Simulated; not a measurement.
**A decomposition energy, worked out: Ca3BrCl3**

Method: DFT PBE, scalar-relativistic, plane waves, PAW. All cells share a 420 eV cutoff and Γ-centred k meshes spaced at most about 0.3 Å⁻¹ (about 0.25 or finer for metals, 2π included). No spin polarisation.

The zero of energy is the elements' standard structures at the same level (Cl₂ as a molecule); no fitted shifts are applied. The references include crystalline Br.

Temperature and zero-point effects are left out. Weakly bound directions are ill-defined at this level, which has no dispersion term (Ca3BrCl3 P6/mmm). A magnetic state wasn't ruled out in cells without spin, among them Ca3BrCl3 P6/mmm. The reference form of Br is held partly by dispersion forces, which this level lacks.

A trial structure of Ca3BrCl3 (reached from: random cell; relaxed: space group P6/mmm (No. 191), a = 8.950 Å, c = 5.464 Å) has a formation energy of -1.500 eV/atom. At its composition the lowest mixture among the elements and 6 reference phases computed alike (others may be missing) consists of these:

| phase | source | ΔE_f (eV/atom) |
| --- | --- | --- |
| Ca (solid) | element | 0.000 |
| CaBr2 (Pnnm) | COD | -2.049 |
| CaCl2 (P4_2/mnm) | Materials Project | -2.449 |

Task: Write the balanced decomposition and find its energy per atom, per formula unit and per mole of formula units.

Result: Balancing Ca, Br and Cl gives 2 Ca3BrCl3 → 2 Ca + CaBr2 + 3 CaCl2. The left side holds 14 atoms, and the products take 2/14 (Ca), 3/14 (CaBr2) and 9/14 (CaCl2) of them. The mixture therefore lies at 2/14 × (0.000) + 3/14 × (-2.049) + 9/14 × (-2.449) = -2.013 eV/atom. The reaction energy is -2.013 − (-1.500) = -0.513 eV/atom. Times 7 atoms that is -3.591 eV per Ca3BrCl3, and times 96.485 it is -346 kJ per mole of Ca3BrCl3. Decomposition is downhill, so the trial structure is unstable against this mixture.
